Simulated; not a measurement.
RbLuSe$_{2}$:
```cif
data_Lu3Rb3Se6
_chemical_formula_sum 'Se6 Lu3 Rb3'
_space_group_name_H-M_alt 'R-3m :H'
_space_group_IT_number 166
_space_group_name_Hall '-R 3 2"'
_cell_length_a 4.13973
_cell_length_b 4.13973
_cell_length_c 23.80023
_cell_angle_alpha 90.000
_cell_angle_beta 90.000
_cell_angle_gamma 120.000
loop_
_atom_site_label
_atom_site_type_symbol
_atom_site_symmetry_multiplicity
_atom_site_Wyckoff_symbol
_atom_site_fract_x
_atom_site_fract_y
_atom_site_fract_z
_atom_site_occupancy
Se1 Se 6 c 0.00000 0.00000 0.23089 1
Lu1 Lu 3 b 0.00000 0.00000 0.50000 1
Rb1 Rb 3 a 0.00000 0.00000 0.00000 1
```
(The calculation used a cell of 4 atoms; values per cell refer to that cell.)

Relaxed at zero pressure with the unnamed program at the r²SCAN level (PAW).

### Question
The volume is raised by 6 % and shape and atoms relax at that volume. What pressure results, and how do the axes share the change?

### Answer
-2.1 GPa; a 1.9 %, b 1.9 %, c 2.1 %; the energy rises by 12 meV/atom.

### Question
The gap sampled on the k-mesh is 2.35 eV before. And after?

### Answer
2.49 eV.

### Question
Give the new structure.

### Answer

Space group R-3m, hexagonal axes (No. 166); a = b = 4.2177 Å, c = 24.3041 Å, α = β = 90.00°, γ = 120.00°

| atom | site | symmetry | x | y | z |
|---|---|---|---|---|---|
| Se | 6c | 3m | 0.0000 | 0.0000 | 0.2294 |
| Lu | 3b | -3m | 0.0000 | 0.0000 | 0.5000 |
| Rb | 3a | -3m | 0.0000 | 0.0000 | 0.0000 |

The phase is kept; no other phase was compared at this pressure.

The workflow started from an entry of the Crystallography Open Database (COD, 153 K). Its standing as an ambient phase is unchecked. The r²SCAN relaxation kept the symmetry of its start; whether a distortion lowers the energy is not shown. Spin–orbit coupling is left out wherever it is not named.

Potentials: the later of the program's two PAW sets.
